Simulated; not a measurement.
**Question.** BeBr₂ in space group Ibam (No. 72; Be on 4a, Br on 8j) is relaxed with r²SCAN (plane waves, PAW). What lattice parameters of the conventional cell result?

**Answer.** a = 5.769 Å, b = 10.746 Å, c = 5.559 Å.

**Question.** Give the free coordinates with the occupied sites.

**Answer.** In one choice of origin and axes:

```json
[
 {"atom": "Be", "site": "4a", "symmetry": "222", "x": "0.0000", "y": "0.0000", "z": "0.2500"},
 {"atom": "Br", "site": "8j", "symmetry": "..m", "x": "0.2077", "y": "0.1117", "z": "0.0000"}
]
```

**Question.** Is it a metal or does it have a gap at this level?

**Answer.** A gap of 5.96 eV, indirect.

The workflow started from a Materials Project entry (that database holds measured and hypothetical structures alike); the Crystallography Open Database files this formula in space group No. 72, but the cells were not matched. Whether it is the stable phase at ambient conditions was not checked. The r²SCAN relaxation kept the symmetry of its start; its stability against distortions is not shown here. A crystal of weakly bound chains computed without a dispersion correction: the cell and the soft elastic constants depend strongly on that. Spin–orbit coupling is left out wherever it is not named.

Potentials: the later of the program's two PAW sets.
